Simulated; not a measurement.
# TiAgHg2 under strains and displacements

Theory: DFT PBEsol, scalar-relativistic, plane waves, PAW.

Cutoff 420 eV; k points 10×10×10 on the computed 4-atom cell (Γ-centred); Gaussian smearing, width 0.10 eV; no spin polarisation.

Reference cell:

```yaml
crystal:
  lattice:
    - [4.15000, 0.00000, 0.00000]
    - [0.00000, 4.15000, 0.00000]
    - [0.00000, 0.00000, 4.06000]
  atoms:
    - { symbol: Ti, position: [0.50000, 0.50000, 0.00000] }
    - { symbol: Ag, position: [0.00000, 0.00000, 0.00000] }
    - { symbol: Hg, position: [0.00000, 0.50000, 0.50000] }
    - { symbol: Hg, position: [0.50000, 0.00000, 0.50000] }
```

Each variant moves atoms of this cell by the vectors given, if any (Å), and then applies a symmetric strain (tensor components, Cartesian axes). The reference cell isn't relaxed at this level. Energies are per atom at zero smearing, counted from the lowest variant. Pressure is positive in compression.

1. strain (xx yy zz yz xz xy, %) 7.13 7.13 -1.87 0.00 0.00 0.00
2. strain (xx yy zz yz xz xy, %) -5.85 -5.85 0.15 0.00 0.00 0.00
3. strain (xx yy zz yz xz xy, %) -0.93 -0.93 5.07 0.00 0.00 0.00; moves: Ti1 (0.000, 0.000, 0.147); Ag2 (0.000, 0.000, 0.153); Hg3 (0.000, 0.000, -0.150); Hg4 (0.000, 0.000, -0.150)

| result | ΔE (meV/atom) | P (GPa) | largest force (eV/Å) |
| --- | --- | --- | --- |
| A | 137.1 | 8.78 | 1.84 |
| B | 246.6 | 31.40 | 0.00 |
| C | 0.0 | -5.58 | 0.00 |

**Question.** Which variant gave which result?

**Answer.** A is 3, B is 2, C is 1. The pressure falls as the cell grows: from the smallest volume to the largest the variants are 2, 3, 1.

Spin–orbit coupling is left out, which can shift energies with elements as heavy as these. Spin polarisation was left out, and a magnetic state may lie lower.

Run times: 3 timed runs behind this (PBEsol single point; inputs of 4 atoms) needed 30 to 73 s of wall time each, on one thread (processor not recorded). Launch command: `dft run input.yaml --threads 1 --pin off --max-ram 1331MiB --backend cpu --events-out ev --progress --plain --runs-dir out`. The program was a development build.
